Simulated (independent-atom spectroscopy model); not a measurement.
# Electron backscattering and penetration of NdRe₂

Material: NdRe₂, density 14.669 g/cm³ (from a DFT-relaxed cell). Monte Carlo simulation with 6000 electron tracks, free-atom Dirac elastic cross sections and the Joy-Luo stopping power; no straggling, secondaries or channelling.

Beam tilt 70° from the normal.

| beam (keV) | backscatter coefficient | mean exit energy / beam energy | depth holding 99 % of tracks (nm) | median deposition depth (nm) | radius holding 90 % of exits (nm) |
| --- | --- | --- | --- | --- | --- |
| 10 | 0.67 | 0.84 | 200 | 50 | 110 |
| 30 | 0.69 | 0.87 | 1100 | 300 | 580 |
| 50 | 0.69 | 0.87 | 2500 | 680 | 1300 |

Run: 1.7 s of CPU time on 1 thread of Intel(R) Xeon(R) Processor @ 2.60GHz (shared host), peak memory 0.87 GiB.
